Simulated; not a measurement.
InSe:
Space group P-6m2 (No. 187); a = b = 4.028 Å, c = 16.989 Å, α = β = 90.00°, γ = 120.00°

```csv
atom,site,symmetry,x,y,z
In,2g,3m.,0.0000,0.0000,0.4179
In,2h,3m.,0.3333,0.6667,0.0821
Se,2i,3m.,0.6667,0.3333,0.1564
Se,2h,3m.,0.3333,0.6667,0.3437
```

Relaxed at zero pressure with r²SCAN+D4 in a plane-wave PAW code.

The volume is lowered by 6 % and shape and atoms relax at that volume. What pressure results, and how do the axes share the change?

1.9 GPa; a -1.3 %, b -1.3 %, c -3.6 %; the energy rises by 9 meV/atom.

The gap sampled on the k-mesh is 0.85 eV before. And after?

0.85 eV.

Give the new structure.


Space group P-6m2 (No. 187); a = 3.9774 Å, b = 3.9774 Å, c = 16.3808 Å, α = 90.00°, β = 90.00°, γ = 120.00°

```
atom  site  symmetry       x       y       z
----  ----  --------  ------  ------  ------
In      2g       3m.  0.0000  0.0000  0.4158
In      2h       3m.  0.3333  0.6667  0.0842
Se      2i       3m.  0.6667  0.3333  0.1620
Se      2h       3m.  0.3333  0.6667  0.3381
```

The phase is kept; no other phase was compared at this pressure.

The workflow started from a Materials Project entry (that database holds measured and hypothetical structures alike); the Crystallography Open Database copy checked does not list it. Layered InSe occurs in several stackings (polytypes), and this cell is one of them. Symmetry was held in the r²SCAN+D4 relaxation; its stability against distortions is not shown here. Scalar-relativistic: spin–orbit coupling is off unless named, which matters more the heavier the elements.

Potentials: the later of the program's two PAW sets.
